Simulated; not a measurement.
# CdTe: computed property card

CdTe:
```cif
data_Cd4Te4
_chemical_formula_sum 'Te4 Cd4'
_space_group_name_H-M_alt 'Fm-3m'
_space_group_IT_number 225
_space_group_name_Hall '-F 4 2 3'
_cell_length_a 5.99728
_cell_length_b 5.99728
_cell_length_c 5.99728
_cell_angle_alpha 90.000
_cell_angle_beta 90.000
_cell_angle_gamma 90.000
loop_
_atom_site_label
_atom_site_type_symbol
_atom_site_symmetry_multiplicity
_atom_site_Wyckoff_symbol
_atom_site_fract_x
_atom_site_fract_y
_atom_site_fract_z
_atom_site_occupancy
Te1 Te 4 a 0.00000 0.00000 0.00000 1
Cd1 Cd 4 b 0.50000 0.50000 0.50000 1
```
(The calculation used a cell of 2 atoms; values per cell refer to that cell.)

Space group Fm-3m (No. 225), rock salt; conventional cell a = 5.9973 Å, b = 5.9973 Å, c = 5.9973 Å, α = 90.00°, β = 90.00°, γ = 90.00°.

Method: PBEsol in a plane-wave PAW code. The cell and atoms are relaxed at this level. Other levels are named where they apply.

Cell and energy:

```
Item                                                             Value
-----------------------------------------------------  ---------------
Volume per atom                                               26.96 Å³
Density                                                     7.39 g/cm³
Formation energy from the elements (no fitted shifts)  -25 kJ/mol-atom
```

Electronic structure:

```
Property                                                                    Result
------------------------------------  --------------------------------------------
Electronic character                                             metallic (no gap)
Density of states at the Fermi level  0.58 states/eV per atom (mean over ±0.08 eV)
```

Mechanics:

```
Quantity                                                                       Value
--------------------------------------------  --------------------------------------
Bulk modulus (Birch–Murnaghan fit)                                          56.1 GPa
Pressure derivative B′                                                           4.9
Elastic constants (relaxed ions, GPa)              C11 = 103, C12 = 33.3, C44 = 17.0
Mechanical stability                          stable (all eigenvalues of C positive)
Hill bulk and shear moduli                                         56.4 and 22.7 GPa
Young's modulus                                                             60.0 GPa
Poisson's ratio                                                                 0.32
Debye temperature from the elastic constants                                   195 K
```

Phonons:

```
Item                                            Value
-----------------------------  ----------------------
Highest zone-centre frequency                2.59 THz
Zone-centre stability          no imaginary mode at Γ
```

This is a known high-pressure phase of the composition, computed here at zero pressure and temperature. Symmetry was held in the PBEsol relaxation. As this level gives no gap, shear constants depend on the k-mesh and smearing (Fermi–Dirac, 0.1 eV here). As this level gives no gap, phonon frequencies hold no LO–TO term and depend on the k-mesh and smearing (Fermi–Dirac, 0.1 eV here). The references are the lowest solids computed at this level, not always the standard phases. Spin–orbit coupling is left out wherever it is not named.

Potentials: the later of the program's two PAW sets.
